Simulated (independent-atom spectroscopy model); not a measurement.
Model calculation of the angle-resolved photoelectron peak ratio of a uniform film on a substrate, with effective attenuation lengths from TPP-2M inelastic mean free paths (nominal band gaps) corrected for elastic scattering by the single-scattering albedo, Dirac-Hartree-Slater cross sections, magic-angle geometry in the dipole approximation. Angles are from the surface normal. Film Ir (21.56 g/cm³) on SiC (3.21 g/cm³), photon energy 1486.7 eV, peaks Ir 4d5/2 (film) and C 1s (substrate).

Attenuation lengths: 1.03 nm for the film peak in the film, 1.03 nm for the substrate peak in the film and 2.32 nm in the substrate.

Q: The model is R = R∞·[1 − exp(−d/(L_f cos θ))]/exp(−d/(L_s cos θ)), with L_f and L_s the lengths of the film and substrate peaks in the film, and R∞ = 6.801 the ratio of the two bulk signals. How thick is the film?

```csv
emission angle (°),film/substrate ratio
0,3.63
10,3.70
20,3.92
30,4.34
40,5.08
45,5.64
50,6.41
55,7.51
```

A: d = 0.44 nm. At normal emission 1 − exp(−d/L_f) = 0.349 and exp(−d/L_s) = 0.654, which gives R ≈ 3.63.
